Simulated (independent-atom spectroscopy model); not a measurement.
## RbBaPO₄: photoelectron survey

Material: RbBaPO₄, density 4.457 g/cm³ (from a DFT-relaxed cell). Peak areas are calculated for a homogeneous solid (computed cross sections, dipole angular factors, TPP-2M paths, tabulated binding energies of the elements, no chemical shifts). The TPP-2M gap parameter is set to 0, which shortens the paths if the solid is an insulator. The tabulated P 2p energy lies about 5 eV above that of elemental phosphorus, near the values of phosphates. Listed are full shells bound by more than 14 eV, with kinetic energy above 150 eV and area above 1 % of the strongest (a doublet is listed only if both partners pass the cuts on binding and kinetic energy, and then whole if its stronger partner passes 1 %); Auger lines and the 2s levels of N, O and F are left out, and shallow levels are bands in real solids.

Input settings:

```yaml
task: "xps"
elements: ["Rb", "Ba", "P", "O"]
counts: [1, 1, 1, 4]
density: 4.457   # g/cm^3
photon_energy: 1486.7   # eV
source_analyser_angle: 54.7   # deg
valence_electrons: 32
tpp_gap_parameter: 0.0   # eV
```

Conditions: photon energy 1486.7 eV, 54.7° between source and analyser.

```tsv
binding energy (eV)	assignment	relative intensity
14.8	Ba 5p3/2	2.8
15.3	Rb 4p3/2	2.8
16.3	Rb 4p1/2	1.5
17.0	Ba 5p1/2	1.4
30.3	Ba 5s	1.4
30.5	Rb 4s	1.7
89.9	Ba 4d5/2	22.8
92.6	Ba 4d3/2	15.8
112.0	Rb 3d5/2	16.3
113.0	Rb 3d3/2	11.2
135.3	P 2p3/2	5.1
136.2	P 2p1/2	2.6
178.6	Ba 4p3/2	17.1
189.3	P 2s	7.4
192.0	Ba 4p1/2	8.3
239.1	Rb 3p3/2	24.4
248.7	Rb 3p1/2	12.6
253.5	Ba 4s	6.8
326.7	Rb 3s	10.3
532.0	O 1s	57.6
780.5	Ba 3d5/2	100.0
795.7	Ba 3d3/2	68.0
1063.0	Ba 3p3/2	32.8
1137.0	Ba 3p1/2	13.3
1293.0	Ba 3s	6.6
```

Q: How do the shares of the listed intensity compare with the atomic fractions?

A: Ba: 66.0 % of the intensity, 14.3 % of the atoms; Rb: 17.9 % of the intensity, 14.3 % of the atoms; O: 12.8 % of the intensity, 57.1 % of the atoms; P: 3.4 % of the intensity, 14.3 % of the atoms. Subshell cross sections and mean free paths differ from peak to peak.
